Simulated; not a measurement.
Computed energy against volume: ZrSiO4 (zircon type, space group I4_1/amd)

ZrSiO4 (zircon type, space group I4_1/amd)

```
CELL_PARAMETERS angstrom
     -3.33879     3.33879     3.01197
      3.33879    -3.33879     3.01197
      3.33879     3.33879    -3.01197
ATOMIC_POSITIONS crystal
  O  0.13587 0.31965 0.81621
  O  0.61413 0.93035 0.68379
  O  0.24656 0.93035 0.31621
  O  0.50344 0.31965 0.18379
  O  0.68035 0.86413 0.18379
  O  0.06965 0.75344 0.68379
  O  0.06965 0.38587 0.31621
  O  0.68035 0.49656 0.81621
  Si 0.50000 0.50000 0.00000
  Si 0.25000 0.75000 0.50000
  Zr 0.75000 0.25000 0.50000
  Zr 0.00000 0.00000 0.00000
```

The volume is varied about the relaxed value V₀ at fixed cell shape. The atoms relax within the cell's symmetry.

Method: PBE (plane waves to 420 eV, PAW, scalar-relativistic). k mesh 6×6×6 (Γ-centred), Fermi-Dirac smearing 0.05 eV. The energy includes the smearing's −TS. Compression counts positive. With the shape held, the modulus is that of even scaling; a crystal free to change shape is softer. The PAW data are the program's earlier set. ZrSiO4 is run without spin polarisation. ZrSiO4 was relaxed with its symmetry unable to fall. The zero of ΔE is the relaxed starting cell.

```
V (Å³/atom)  ΔE (eV/atom)  P (GPa)
-----------  ------------  -------
9.401              0.2546     53.2
9.700              0.1672     40.8
9.998              0.1014     30.1
10.297             0.0541     20.9
10.595             0.0228     12.9
10.893             0.0054      6.0
11.192             0.0000      0.0
11.490             0.0049     -5.1
11.789             0.0187     -9.6
12.087             0.0402    -13.4
12.386             0.0683    -16.7
12.684             0.1020    -19.5
12.983             0.1406    -21.9
```

Summary:

```yaml
pressure_at_the_smallest_volume: 53.2 GPa
energy_cost_of_the_largest_compression: 254.6 meV/atom
energy_cost_of_the_largest_expansion: 140.6 meV/atom
Bulk modulus at fixed cell shape B₀ (third-order Birch-Murnaghan fit): 207 GPa
Pressure derivative B₀′ (fit): 4.5
equilibrium_volume_of_the_fit: 11.19 Å³/atom
Pressure for 5 % compression (fit): 11.9 GPa
```

(A scan under strain: stresses follow from slopes of the energy per volume, elastic moduli from its curvatures.)
